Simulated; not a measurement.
LaGa2 (space group P6/mmm)

```xyz
3
Lattice="4.3325 0.0000 0.0000 -2.1662 3.7520 0.0000 0.0000 0.0000 4.4599" Properties=species:S:1:pos:R:3 pbc="T T T"
La     0.0000     0.0000     0.0000
Ga     0.0000     2.5013     2.2300
Ga     2.1662     1.2507     2.2300
```

The volume is varied about the relaxed value V₀ at fixed cell shape. Symmetry pins the atoms to their sites.

Level of theory: PBE (plane waves to 420 eV, PAW, scalar-relativistic). k mesh 12×12×11 (Γ-centred), Fermi-Dirac smearing 0.05 eV. Energies are smeared free energies. Stress and pressure are positive under compression. With the shape held, the modulus is that of even scaling; a crystal free to change shape is softer. LaGa2 is run without spin polarisation. LaGa2 was relaxed with its symmetry unable to fall. The zero of ΔE is the relaxed starting cell. The last digit holds for this mesh only.

```csv
V (Å³/atom),ΔE (meV/atom)
20.300,176.6
21.073,withheld
21.846,56.3
22.620,23.5
23.393,5.5
24.166,0.0
24.939,4.9
25.713,18.6
26.486,39.5
27.259,66.4
28.033,98.2
```

Question: Fit a third-order Birch-Murnaghan form (E₀, V₀, B₀, B₀′ free) to the given rows and predict ΔE at V = 21.073.

Answer: Least squares on the 10 given rows: ΔE = E₀ + (9V₀B₀/16)·y²·[2 + (B₀′ − 4)y], y = (V₀/V)^(2/3) − 1, with V₀ = 24.171 Å³/atom, B₀ = 66.64 GPa (160.2 GPa = 1 eV/Å³; the term in eV is multiplied by 1000), B₀′ = 4.41, E₀ = 0.19 meV/atom; root-mean-square residual 0.18 meV/atom. At 21.073 the fit gives 105.9 meV/atom; the calculation gives 106.3 meV/atom, so the interpolation is off by -0.4 (-0.4 %). For the pressure the fit gives 12.4 GPa against the computed 12.4 GPa.

(A scan under strain: stresses follow from slopes of the energy per volume, elastic moduli from its curvatures.)
